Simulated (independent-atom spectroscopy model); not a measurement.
Electron backscattering and penetration of Gd₅Br₈

Material: Gd₅Br₈, density 5.876 g/cm³ (from a cell in the Crystallography Open Database). Simulated by single-scattering Monte Carlo in a thick homogeneous target (6000 tracks per energy, so values carry statistical noise): Dirac partial-wave elastic cross sections of free atoms and continuous slowing down by the Joy-Luo formula, without straggling or secondary electrons. Tracks are followed down to 3 % of the beam energy or 100 eV, whichever is larger.

Beam tilt 30° from the normal.

```
beam (keV)  backscatter coefficient  mean exit energy / beam energy  depth holding 99 % of tracks (nm)  median deposition depth (nm)  radius holding 90 % of exits (nm)
         7                     0.42                            0.74                                310                            88                                170
        15                     0.44                            0.75                               1000                           290                                570
        20                     0.44                            0.76                               1600                           450                                890
```

Run: 1.1 s of CPU time on 1 thread of Intel(R) Xeon(R) Processor @ 2.60GHz (shared host), peak memory 0.87 GiB.
